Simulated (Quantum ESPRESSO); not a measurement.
Quadrupole interaction in CO2 (changed cell)

```
CO2
1.0
    4.76041     0.00000     0.00000
    0.00000     4.76041     0.00000
    0.00000     0.00000     3.80262
C O
2 4
Cartesian
  2.38020   2.38020   0.00000
  0.00000   0.00000   1.90131
  0.82576   0.82576   1.90131
  3.93465   3.93465   1.90131
  1.55445   3.20596   0.00000
  3.20596   1.55445   0.00000
```
The cell was made here from a computed Materials Project entry: strained by +2 % along the unique axis and by -1 % across it, atoms relaxed (PBE without dispersion, pw.x of a modified build of Quantum ESPRESSO, symmetry kept). The parent is CO2 in P4₂/mnm; whether this form has been observed was not checked. Stability against distortions was not tested.

Principal values are ordered |Vxx| ≤ |Vyy| ≤ |Vzz|, η = (Vxx − Vyy)/Vzz, and C_Q = eQVzz/h is given by its size. Cores are frozen. Against all-electron runs on small test molecules, this scheme's |Vzz| missed by +9 % on C, −2 to +6 % on O.

Quadrupole moments taken as inputs (sizes, barn, from the tables of PySCF and pymatgen): ¹⁷O 0.0256.

Q: What do the calculations give at each independent site (field gradients by a PBE PAW density (pw.x of Quantum ESPRESSO, JTH datasets) with the all-electron reconstruction of Petrilli and co-workers, 22.5 Ha, k-mesh 5×5×6 through Γ)?

A: 
```
site                  site symmetry  Vzz (a.u.)   η_Q  ∣C_Q∣ (MHz)
--------------------  -------------  ----------  ----  -----------
C (atoms 1, 2)                  mmm      -0.513  0.03            –
O (atoms 3, 4, 5, 6)            m2m       0.729  0.09   4.39 (¹⁷O)
```
